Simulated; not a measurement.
**What DFT gives for Rb2SnF6**

```
Sn F Rb
1.0
     0.00000    4.35274    4.35274
     4.35274    0.00000    4.35274
     4.35274    4.35274    0.00000
Sn F Rb
1 6 2
Cartesian
  0.0000 0.0000 0.0000
  2.0884 4.3527 4.3527
  4.3527 2.0884 4.3527
  6.6170 4.3527 4.3527
  4.3527 6.6170 4.3527
  4.3527 4.3527 2.0884
  4.3527 4.3527 6.6170
  2.1764 2.1764 2.1764
  6.5291 6.5291 6.5291
```

Method: PBEsol, no spin polarisation; PAW, plane waves to 420 eV, 5×5×5 Γ-centred mesh, cold occupations (width 0.0377 eV), atoms fixed.

Question: Is the cell too large or too small?

Answer: The pressure is -6.1 GPa (compression positive), so with the atoms held at these fractions the cell would first shrink; the forces are large, so a full relaxation may end otherwise.

Question: What is the formation energy?

Answer: -2.66 eV an atom against the elements' usual phases (free molecules for gases, crystals otherwise, with no correction for O₂ or N₂), so it is bound against them; other compounds may still compete. Relaxing would lower it.

Question: Is there a gap, and of what kind?

Answer: The gap is 4.27 eV, direct at the points sampled. A semilocal functional usually gives too small a gap.

Question: Which orbitals make up the band edges?

Answer: Within 0.7 eV of the edges, the states project mainly on F p (98 %) below the gap and on F p (40 %), Sn s (40 %) and Rb s (13 %) above it.

Origin: a known structure type with other elements, at an estimated volume, so it need not be a known compound. Caveats: no spin-orbit coupling, which can shift this gap by tenths of an eV; atoms or cell far from equilibrium.

The run behind this (9 atoms in its input) needed 72 s of wall time on one thread (processor not recorded). The program was a development build.
